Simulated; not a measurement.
# From the elastic tensor of BaZnF₄ to moduli and sound speeds

The calculation used DFT PBE, scalar-relativistic, plane waves, PAW. Cutoff 420 eV, 4×4×4 k-points (Γ-centred), fixed occupations. No spin polarisation.

Space group P4/nbm (No. 125), tetragonal, a = 6.149 Å, c = 5.425 Å. Ba is surrounded by 8 F at 2.70 Å; around Zn lie 4 F at 1.95 Å; F has 1 Zn at 1.95 Å and 2 Ba at 2.70 Å.

It was reached by relaxing an invented guess, and it needn't be the stable form of this composition. Spin–orbit coupling is left out, which matters for heavy elements.

Relaxed-ion constants (GPa, on the Cartesian axes of the calculation):
```
71.4 37.4 43.2  0.0  0.0  0.0
37.4 71.4 43.2  0.0  0.0  0.0
43.2 43.2 80.8  0.0  0.0  0.0
 0.0  0.0  0.0 22.6  0.0  0.0
 0.0  0.0  0.0  0.0 22.6  0.0
 0.0  0.0  0.0  0.0  0.0 20.5
```

Density 4.512 g/cm³; 12 atoms in 205.13 Å³.

With S = C⁻¹: B_V = (C11+C22+C33+2(C12+C13+C23))/9, G_V = (C11+C22+C33−C12−C13−C23+3(C44+C55+C66))/15, 1/B_R = S11+S22+S33+2(S12+S13+S23), 15/G_R = 4(S11+S22+S33−S12−S13−S23)+3(S44+S55+S66); Hill is their mean. Then v_l = √((B+4G/3)/ρ), v_t = √(G/ρ), v_m = [(2/v_t³+1/v_l³)/3]^(−1/3) and Θ = (ħ/k_B)·v_m·(6π²n/V)^(1/3) for n atoms in the volume V; E = 9BG/(3B+G), ν = (3B−2G)/(2(3B+G)) and A^U = 5G_V/G_R + B_V/B_R − 6.

| Quantity | Value |
| --- | --- |
| Bulk modulus, Voigt / Reuss / Hill | 52.4 / 51.8 / 52.1 GPa |
| Shear modulus, Voigt / Reuss / Hill | 19.8 / 19.4 / 19.6 GPa |
| Young's modulus | 52 GPa |
| Poisson ratio | 0.333 |
| Pugh ratio B/G | 2.66 (over 1.75, the rule of thumb for ductile) |
| Universal anisotropy index | 0.12 |
| Longitudinal and transverse sound speeds | 4163 and 2083 m/s |
| Debye temperature from the mean sound speed | 270 K |

Run time: the PBE elastic-constant run behind this (12 atoms in its input) needed 17 min on one thread of Arm Neoverse V1, with a peak memory of 0.69 GiB. Command: `dft run input.yaml --threads 1 --pin off --max-ram 2560MiB --backend cpu --events-out ev --progress --plain --runs-dir out`. The host was shared, and the program was a development build.
